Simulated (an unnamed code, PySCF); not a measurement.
## What different calculations give for H2BCl (SMILES BCl)

| quantity | value | level | conditions |
|---|---|---|---|
| dipole moment | 0.96 D | HF/def2-TZVPD, PySCF | [1] |
| dipole moment | 0.75 D | M06-2X/def2-TZVPD, PySCF | [1] |
| highest occupied level | -11.99 eV | HF/def2-TZVPD, PySCF | [1] |
| highest occupied level | -9.99 eV | M06-2X/def2-TZVPD, PySCF | [1] |
| mean static polarisability | 28.0 bohr³ | HF/def2-TZVPD, PySCF | [1] |
| mean static polarisability | 29.5 bohr³ | M06-2X/def2-TZVPD, PySCF | [1] |
| orbital gap | 13.30 eV | HF/def2-TZVPD, PySCF | [1] |
| orbital gap | 9.09 eV | M06-2X/def2-TZVPD, PySCF | [1] |
| atomisation energy | 299.1 kcal/mol | CCSD(T)/CBS(cc-pV(Q+d)Z,cc-pV(5+d)Z) + [CCSDT(Q) - CCSD(T)]/cc-pV(Q+d)Z + [CCSDTQ - CCSDT(Q)]/cc-pV(D+d)Z + core + X2C, the unnamed code | [2] |

[1] gas phase, geometry B3LYP-D3(BJ)/def2-TZVP. [2] electronic, to ground-state atoms. No spin-orbit coupling.

Read each number with its level of theory.

The unnamed code is a first-principles code.
